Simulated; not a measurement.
# Emptying CsH of H

These are results of DFT PBE, scalar-relativistic, plane waves, PAW, not measurements.

Cutoff 420 eV; k points 6×6×6 on the computed 2-atom cell (Γ-centred); Gaussian smearing, width 0.02 eV; no spin polarisation for the host; each changed cell takes a mesh and smearing chosen by its own gap and starts from the host's moments or customary ones, or runs without spin. Cells and atoms are relaxed to the nearest stationary point that keeps the symmetry of their start (forces under 0.02 to 0.04 eV/Å, stress under 0.1 to 0.2 GPa); energies are at zero smearing, without zero-point or thermal terms.

Relaxed CsH (gap on the mesh 2.36 eV):

```
Cs H
1.0
     0.00000    3.21654    3.21654
     3.21654    0.00000    3.21654
     3.21654    3.21654    0.00000
Cs H
1 1
Direct
  0.00000 0.00000 0.00000
  0.50000 0.50000 0.50000
```

Cases, by atom numbers of the cell above (or of that cell doubled along its shortest vector, each atom followed by its copy): (1) atom 2 removed; (2) atom 3 removed in the doubled cell.

Give for each case the energy to move one H into half an H2 molecule and the change of the cell.

| case | formula | energy per H (eV) | ΔV (%) | principal strains (%) | space group | gap (eV) |
| --- | --- | --- | --- | --- | --- | --- |
| 1 | Cs | 0.33 | +69.6 | +19.2 +19.2 +19.2 | Fm-3m | 0 |
| 2 | Cs2H | 0.50 | +23.4 | +12.3 +4.8 +4.8 | R-3m | 0 |

Step by step, from the lower of at most two arrangements at each filling: 1.00 → 0.50 costs 0.50 eV per H; 0.50 → 0.00 costs 0.15 eV per H. Where a step costs less than the one before it, this arrangement lies above the line between its neighbours; others weren't tried.

Emptied cells are the nearest stationary points that keep their symmetry and need not be the stable phases of those compositions.

Spin-orbit coupling is left out. In Cs a bond of the host changes by more than 0.6 Å or the volume by a third: the framework has rearranged or swollen or shrunk strongly, and the figure may no longer describe a topotactic step.

Cost: 3 runs of about 1.7 core-minutes in all, on Arm Neoverse V2 (shared hosts).